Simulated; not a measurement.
BeCdS2:
```
CELL_PARAMETERS angstrom
      3.71808     0.00000     0.00000
     -1.85904     3.21995     0.00000
      0.00000     0.00000     6.35581
ATOMIC_POSITIONS crystal
  Cd 0.33333 0.66667 0.02078
  S  0.33333 0.66667 0.40979
  Be 0.66667 0.33333 0.50771
  S  0.66667 0.33333 0.83172
```

Relaxed with PBEsol. Special points in fractions of this cell's reciprocal vectors: Γ (0.000, 0.000, 0.000); M (0.500, 0.000, 0.000); K (0.333, 0.333, 0.000); A (0.000, 0.000, 0.500); L (0.500, 0.000, 0.500); H (0.333, 0.333, 0.500).

Task: List the band energies nearest the valence-band maximum at these points for PBEsol in a plane-wave PAW code.

Result: In eV from the valence-band maximum; about four levels below and three above (degenerate sets whole), none deeper than 8.9 eV; points with the same levels are listed once.

| k | below | above |
|---|---|---|
| Γ | -1.80 -1.80 -0.97 0.00 0.00 | 1.83 3.54 4.95 4.95 |
| M | -3.80 -2.95 -2.50 -0.78 | 3.14 4.10 4.48 |
| K | -4.11 -2.98 -2.93 -2.18 | 3.13 5.33 6.16 |
| A | -1.66 -1.66 -0.21 -0.21 | 3.40 3.89 4.89 |
| L | -2.69 -2.59 -1.92 -1.21 | 2.54 3.40 4.26 |
| H | -4.15 -2.88 -2.21 -1.61 | 3.65 4.22 4.92 |

Space group P3m1. The start of the workflow was typed in or built on a structure type; neither database checked (COD, Materials Project) lists it. Whether it is the stable phase at ambient conditions was not checked. The cell was relaxed with PBEsol under the symmetry of its start; its stability against distortions is not shown here. The volume moved by 22 % from the start of the relaxation. Scalar-relativistic: spin–orbit coupling is off unless named, which matters more the heavier the elements.

Potentials: the earlier of the program's two PAW sets. The files were generated under PBE; for other functionals the program regenerates the frozen cores, and for LDA and PBEsol the local potential too.
